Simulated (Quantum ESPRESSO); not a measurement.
**Kohn-Sham bands of SnS₂ monolayer**

```
SnS2
1.0
    3.67585     0.00000     0.00000
   -1.83792     3.18338     0.00000
    0.00000     0.00000    16.92199
Sn S
1 2
Cartesian
  1.83792  -1.06113   0.00019
  0.00000   0.00000  -1.46099
 -1.83792   1.06113   1.46099
```

Cell from Materials Project (mp-9984), symmetrised, no further relaxation. Level: PBEsol, no spin polarisation, no spin-orbit coupling; pw.x of Quantum ESPRESSO at 58 Ry with PseudoDojo potentials, 12×12×1 k-points, Wannier90. Density: 12×12×1 mesh, cold smearing 0.01 Ry. The layer is cut from the bulk entry, unrelaxed, and repeats every 16.9 Å along c. Spin-orbit coupling is left out although heavy elements are present.

**Question.** List the Kohn-Sham levels between −8 and 4.6 eV relative to the valence-band maximum at the high-symmetry points, as a band run of pw.x on that density gives them (levels within 2 meV counted together).

**Answer.** 
| point | k (reciprocal lattice) | levels (eV) |
|---|---|---|
| Γ | 0.000 0.000 0.000 | -4.84, -0.76, -0.51 (×2), -0.11 (×2), 2.38, 3.69 |
| M | 0.500 0.000 0.000 | -6.75, -4.34, -2.29, -1.97, -0.44, -0.24, 1.55 |
| K | 0.333 0.333 0.000 | -6.98, -3.57 (×2), -3.14, -0.59 (×2), 2.73 |
